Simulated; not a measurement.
Pd3Au:
```
Pd3Au
1.0
    3.99531     0.00000     0.00000
    0.00000     3.99531     0.00000
    0.00000     0.00000     3.99531
Pd Au
3 1
Direct
  0.50000   0.50000   0.00000
  0.00000   0.50000   0.50000
  0.50000   0.00000   0.50000
  0.00000   0.00000   0.00000
```

Relaxed with PBE. Special points in fractions of this cell's reciprocal vectors: Γ (0.000, 0.000, 0.000); X (0.000, 0.500, 0.000); M (0.500, 0.500, 0.000); R (0.500, 0.500, 0.500).

Task: List the band energies nearest the Fermi level at these points for plane-wave PAW PBE.

Result: In eV from the Fermi level; about four levels below and three above (degenerate sets whole), none deeper than 8.9 eV; points with the same levels are listed once.

```
k                          below                above
-  -----------------------------  -------------------
Γ        -0.08 -0.08 -0.08 -0.01       0.29 0.29 0.29
X        -1.15 -1.02 -0.56 -0.09       0.29 7.94 7.94
M        -1.52 -1.52 -1.11 -1.09  1.29 2.01 2.02 2.02
R  -0.31 -0.31 -0.31 -0.29 -0.29       0.01 0.01 0.01
```

Space group Pm-3m (Cu3Au type). The workflow started from a Materials Project entry (that database holds measured and hypothetical structures alike); the Crystallography Open Database copy checked does not list it. With Pd and Au taken as one species the cell has the higher symmetry Fm-3m, so it may be an ordered model of a mixed-site phase. Its standing as an ambient phase is unchecked. Symmetry was held in the PBE relaxation; whether a distortion lowers the energy is not shown. The run is not spin-polarised. Scalar-relativistic: spin–orbit coupling is off unless named, which matters more the heavier the elements.

Potentials: the later of the program's two PAW sets.
